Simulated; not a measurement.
C in space group Ia-3 (No. 206; C on 16c) at seven volumes, DFT-r²SCAN with PAW potentials, atoms relaxed at each in a fixed cubic cell. One row is withheld.

```csv
V (Å³/atom),P (GPa)
5.077,45.27
5.245,27.93
5.412,12.93
5.580,0.00
5.747,-11.14
5.914,-20.71
6.082,?
```

Q: Fit the shown pressures and predict the withheld one.

A: P = (3/2)B₀(x^(7/2) − x^(5/2))[1 + (3/4)(B′ − 4)(x − 1)] with x = (V₀/V)^(2/3). Least squares on the six rows gives V₀ = 5.580 Å³/atom, B₀ = 399 GPa, B′ = 3.88. At V = 6.082, x = 0.9442 and P = -29.08 GPa. The run itself gave -28.94 GPa.

This is the BC8 structure, which is predicted for carbon at very high pressure; the starting cell was built on the structure type. It is not the phase usual at ambient conditions (space group No. 194, 227). Symmetry was held in the r²SCAN relaxation; whether a distortion lowers the energy is not shown.

Potentials: the earlier of the program's two PAW sets.
